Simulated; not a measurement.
AlPO₄ in space group I-4 (No. 82; Al on 2a, P on 2c, O on 8g) at seven volumes, PBEsol in a plane-wave PAW code, shape and atoms relaxed at each. One row is withheld.

```tsv
V (Å³/atom)	P (GPa)	gap on the k-mesh (eV)
14.233	?	?
14.703	1.25	5.93
15.172	0.61	5.85
15.641	0.01	5.76
16.110	-0.52	5.68
16.579	-1.01	5.61
17.049	-1.47	5.53
```

Question: Fit the shown pressures and predict the withheld one.

Answer: Third-order Birch–Murnaghan: P = (3/2)B₀(x^(7/2) − x^(5/2))[1 + (3/4)(B′ − 4)(x − 1)] with x = (V₀/V)^(2/3). Least squares on the six rows gives V₀ = 15.656 Å³/atom, B₀ = 18.79 GPa, B′ = 1.95. At V = 14.233, x = 1.0656 and P = 1.95 GPa. The run itself gave 1.97 GPa.

Question: Do the same for the gap.

Answer: A parabola in y = ln(V/V₀) gives E_g = 5.76 + (-2.7)y + (0)y² eV; at y = -0.0953 that is 6.02 eV. The run gave 6.02 eV.

The workflow started from a Materials Project entry (that database holds measured and hypothetical structures alike); the Crystallography Open Database files this formula in space group No. 82, but the cells were not matched. Its standing as an ambient phase is unchecked. The cell was relaxed with PBEsol under the symmetry of its start; whether a distortion lowers the energy is not shown.

Potentials: the later of the program's two PAW sets.
